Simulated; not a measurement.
An elastic tensor (GPa, Voigt order, standard axes) from the unnamed program at the PBEsol level (PAW):

|  | 1 | 2 | 3 | 4 | 5 | 6 |
|---|---|---|---|---|---|---|
| 1 | 381 | -12.8 | -12.8 | 0.0 | 0.0 | 0.0 |
| 2 | -12.8 | 381 | -12.8 | 0.0 | 0.0 | 0.0 |
| 3 | -12.8 | -12.8 | 381 | 0.0 | 0.0 | 0.0 |
| 4 | 0.0 | 0.0 | 0.0 | -8.0 | 0.0 | 0.0 |
| 5 | 0.0 | 0.0 | 0.0 | 0.0 | -8.0 | 0.0 |
| 6 | 0.0 | 0.0 | 0.0 | 0.0 | 0.0 | -8.0 |

### Question
Which of these materials gives this?
A) CaO, CsCl type
B) AlOs, CsCl type
C) FeCo, CsCl type
D) MgSnO3, cubic perovskite

### Answer
A, CaO, CsCl type

Space group Pm-3m (CsCl type). This is a known high-pressure phase of the composition, computed here at zero pressure and temperature. Symmetry was held in the PBEsol relaxation. At this level the phase is dynamically unstable (imaginary phonons).

Potentials: the earlier of the program's two PAW sets. The files were generated under PBE; for other functionals the program regenerates the frozen cores, and for LDA and PBEsol the local potential too.
